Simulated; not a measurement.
MgIn₂O₄ in space group I-4 (No. 82; In on 2b, In on 2d, Mg on 2a, O on 8g) at seven volumes, PBE in a plane-wave PAW code, shape and atoms relaxed at each. One row is withheld.

| V (Å³/atom) | P (GPa) | gap on the k-mesh (eV) |
|---|---|---|
| 15.186 | 6.63 | 1.52 |
| 15.687 | 4.24 | 1.48 |
| 16.187 | ? | ? |
| 16.688 | 0.00 | 1.38 |
| 17.189 | -1.89 | 1.31 |
| 17.689 | -3.64 | 1.24 |
| 18.190 | -5.18 | 1.16 |

Q: Fit the shown pressures and predict the withheld one.

A: P = (3/2)B₀(x^(7/2) − x^(5/2))[1 + (3/4)(B′ − 4)(x − 1)] with x = (V₀/V)^(2/3). Least squares on the six rows gives V₀ = 16.685 Å³/atom, B₀ = 65.4 GPa, B′ = 1.78. At V = 16.187, x = 1.0204 and P = 2.03 GPa. The run itself gave 2.04 GPa.

Q: Do the same for the gap.

A: A parabola in y = ln(V/V₀) gives E_g = 1.38 + (-2.0)y + (-6)y² eV; at y = -0.0303 that is 1.43 eV. The run gave 1.44 eV.

The cell is a constructed one: a structure type filled with these elements; neither database checked (COD, Materials Project) lists it. Its standing as an ambient phase is unchecked. The PBE relaxation kept the symmetry of its start; whether a distortion lowers the energy is not shown. Scalar-relativistic: spin–orbit coupling is off unless named, which matters more the heavier the elements.

Potentials: the earlier of the program's two PAW sets.
